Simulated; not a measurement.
TiS₂ (CdI2 type)

```
TiS2
1.0
    3.40998     0.00000     0.00000
   -1.70499     2.95313     0.00000
    0.00000     0.00000     5.74070
Ti S
1 2
Direct
  0.00000   0.00000   0.00000
  0.33333   0.66667   0.24491
  0.66667   0.33333   0.75509
```

The slice is a (0001) plane (indices of the conventional cell) through the point (0.667, 0.333, 0.755) (fractional), spanned by u = [110] and v = [1 -1 0] in vectors of this cell: u (3.41 Å) and v (5.91 Å, at 90° to u). It covers one period; positions are fractions (u, v).

Calculation: r2SCAN+rVV10 (plane waves to 500 eV, PAW, scalar-relativistic). k mesh 16×16×8. These are valence fields of a PAW run, semicore shells included where kept as valence: close to a nucleus they are smooth pseudo fields. TiS2 is run without spin polarisation. TiS2 was relaxed with its symmetry unable to fall.

Problem. Predict the map of the valence electron density on the slice.

Solution. 
```
|8899999988777766777788999999|
|9999999988777766777788999999|
|9999998888776666667788889999|
|8888888877666666666677888888|
|7777777766666666666666777777|
|6666666666667777776666666666|
|5555666677777788777777666655|
|5555667777888899888877776655|
|5566667788999999999988776666|
|6666778899999999999999887766|
|6666778899999988999999887766|
|6677778899998800889999887777|
|6677778899999988999999887777|
|6677778899999999999999887777|
|6666778888999999999988887766|
|6666667788888888888888776666|
|6666666677777777777777666666|
|7777666666666666666666666677|
|8877777766665555556666777777|
|9988887777665555556677778888|
|9999998877666655666677889999|
|9999999988776666667788999999|
|8899999988776666667788999999|
|0088999988777766777788999988|
```
Scale: ten equal steps from -3.00 (start of '0') to 0.07 (end of '9'), in the order '0123456789'. Values: log₁₀ of the valence density in e/Å³. The map has 14 points along u (two characters each, u = 0 at the left) and 24 along v (v = 0 in the bottom row). The scale is logarithmic, as a density can span decades between atoms and voids; values under 0.001 e/Å³ are set to 0.001.
